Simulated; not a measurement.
TiS$_{2}$ (CdI2 type, P-3m1) under volume change, the unnamed program at the r²SCAN+D4 level (PAW), shape and atoms relaxed at each volume.

| V (Å³/atom) | E − E(relaxed) (meV/atom) | P (GPa) | gap on the k-mesh (eV) |
|---|---|---|---|
| 17.733 | 20.5 | 4.39 | 0.00 |
| 18.318 | … | … | … |
| 18.903 | 1.8 | 1.05 | 0.14 |
| 19.487 | 0.0 | 0.00 | 0.20 |
| 20.072 | … | … | … |
| 20.656 | 4.8 | -1.14 | 0.28 |
| 21.241 | 9.4 | -1.41 | 0.31 |

Fill in the missing entries.


- 20.072, E − E(relaxed) (meV/atom): 1.4
- 20.072, P (GPa): -0.72
- 20.072, gap on the k-mesh (eV): 0.24
- 18.318, E − E(relaxed) (meV/atom): 8.1
- 18.318, P (GPa): 2.49
- 18.318, gap on the k-mesh (eV): 0.03

What does a third-order Birch–Murnaghan fit give for V₀, B₀ and B′?

V₀ = 19.49 Å³/atom, B₀ = 28.3 GPa, B′ = 11.4.

The r²SCAN+D4 relaxation kept the symmetry of its start; phonons on a q-mesh show no instability. The run is not spin-polarised. The 9×9×5 k-mesh misses the band edge and overstates the gap: at the relaxed volume the band path gives 0.17 eV, the mesh 0.20 eV. The gap of 0.03 eV under compression may thus already be closed.

Potentials: the later of the program's two PAW sets.
